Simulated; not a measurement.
Bi₂Te₃ under strain — Bi-209 NMR of the central transition

Cell: a structure deposited in the COD, relaxed with PBE at fixed cell and then changed (z compressed by 1 %, ions relaxed).

```
Bi Te
1.0
     2.19300    1.26613   10.06401
    -2.19300    1.26613   10.06401
     0.00000   -2.53226   10.06401
Bi Te
2 3
Direct
  0.40029 0.40029 0.40029
  0.59971 0.59971 0.59971
  0.00000 0.00000 0.00000
  0.20909 0.20909 0.20909
  0.79091 0.79091 0.79091
```

Sites (sets of like atoms) are named by element and the number of their first atom in this list.

Method: Kohn–Sham DFT, PBE, plane waves and PAW, scalar-relativistic, 420 eV cutoff, Γ-centred 12×12×12 k-points, Fermi–Dirac smearing 0.02 eV.

Bi-209 has I = 9/2 and Q = -516.0 mb (Pyykkö 2018); at 16.4 T its Larmor frequency is ν₀ = 114.2 MHz (from the bare nuclear moment; shielding lowers the observed one by a per cent or two). Only the quadrupole interaction is simulated: positions count from each site's isotropic chemical shift, and shift anisotropy, dipolar and J coupling are left out.

Question: Simulate the second-order pattern (static powder, Gaussian broadening 2 kHz) of site Bi (6 Te at 3.07–3.24 Å).

Answer: The calculation gives C_Q = -35.0 MHz and η = 0.00, so ν_Q = 1.46 MHz and the centre of gravity lies at -130 ppm (-14.9 kHz).

(offset (kHz), height): (-54.63, 0), (-52.38, 1), (-50.14, 66), (-47.89, 100), (-45.65, 61), (-43.40, 48), (-41.16, 41), (-38.91, 37), (-36.66, 34), (-34.42, 32), (-32.17, 30), (-29.93, 29), (-27.68, 28), (-25.44, 27), (-23.19, 26), (-20.95, 25), (-18.70, 25), (-16.45, 24), (-14.21, 24), (-11.96, 24), (-9.72, 24), (-7.47, 24), (-5.23, 23), (-2.98, 24), (-0.74, 23), (1.51, 19), (3.76, 19), (6.00, 19), (8.25, 20), (10.49, 21), (12.74, 23), (14.98, 24), (17.23, 26), (19.47, 29), (21.72, 34), (23.97, 43), (26.21, 71), (28.46, 47), (30.70, 1), (32.95, 0)

An axis of threefold or higher order runs through Bi, so V_zz lies along it and η is zero.

Spin–orbit coupling is left out, which by the program's warning shifts gradients at and beside heavy atoms such as Bi by some per cent, and by up to a factor of two. Newer work puts Q(²⁰⁹Bi) near −420 mb, which would lower these couplings by about a fifth. With a gap of 0.3 eV on this mesh, the gradients can still move by some per cent as the k-mesh gets denser.

The relaxation (3 steps) took 3.7 min of wall time (3.7 min of CPU time) and 1.5 GiB at its peak, on 1 thread of Intel Xeon Platinum 8259CL CPU @ 2.50GHz (Skylake/Cascade Lake) (x86_64; 16 cores open to the job, memory cap 3.0 GiB, no GPU), a shared host with a load of 0.4 a core.
